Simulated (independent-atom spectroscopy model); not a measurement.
**X-ray reflectivity of CoSi₂ / SrTiO₃**

Calculated: specular X-ray reflectivity by Parratt recursion with Névot-Croce roughness and Henke factors; no beam divergence or background; θ is the grazing angle of incidence, not 2θ. Photon energy 10000 eV; layers from the top.

```
 layer  density (g/cm³)  thickness (nm)  roughness of its top (nm)
 CoSi₂             4.68            1.87                       0.17
SrTiO₃             5.12       substrate                       0.62
```

(θ (°), log₁₀ R): (0.100, -0.02), (0.150, -0.03), (0.200, -0.05), (0.250, -0.18), (0.300, -1.08), (0.350, -1.52), (0.400, -1.85), (0.450, -2.11), (0.500, -2.33), (0.550, -2.53), (0.600, -2.70), (0.650, -2.86), (0.700, -3.00), (0.750, -3.14), (0.800, -3.26), (0.850, -3.37), (0.900, -3.47), (0.950, -3.57), (1.000, -3.66), (1.050, -3.75), (1.100, -3.83), (1.150, -3.91), (1.200, -3.99), (1.250, -4.06), (1.300, -4.14), (1.350, -4.20), (1.400, -4.27), (1.450, -4.34), (1.500, -4.40), (1.550, -4.47), (1.600, -4.53), (1.650, -4.59), (1.700, -4.65), (1.750, -4.71), (1.800, -4.76), (1.850, -4.82), (1.900, -4.87), (1.950, -4.93), (2.000, -4.98), (2.050, -5.03)

The reflectivity stays below one half from 0.3° on. Away from its ends the grid shows no minima deeper than 0.02 in log₁₀ R, and log₁₀ R is -5.0 at 2.05°.
